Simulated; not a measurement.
CaB₆ in space group Pm-3m (No. 221; Ca on 1a, B on 6f) at seven volumes, DFT-PBE with PAW potentials, atoms relaxed in a fixed cubic cell at each. One row is withheld.

| V (Å³/atom) | P (GPa) |
|---|---|
| 9.279 | 16.59 |
| 9.585 | 10.25 |
| 9.891 | 4.76 |
| 10.197 | -0.02 |
| 10.503 | -4.19 |
| 10.809 | -7.83 |
| 11.115 | ? |

**Question.** Fit the shown pressures and predict the withheld one.

**Answer.** P = (3/2)B₀(x^(7/2) − x^(5/2))[1 + (3/4)(B′ − 4)(x − 1)] with x = (V₀/V)^(2/3). Least squares on the six rows gives V₀ = 10.195 Å³/atom, B₀ = 149 GPa, B′ = 3.60. At V = 11.115, x = 0.9440 and P = -11.01 GPa. The run itself gave -10.99 GPa.

Symmetry was held in the PBE relaxation.

Potentials: the later of the program's two PAW sets.
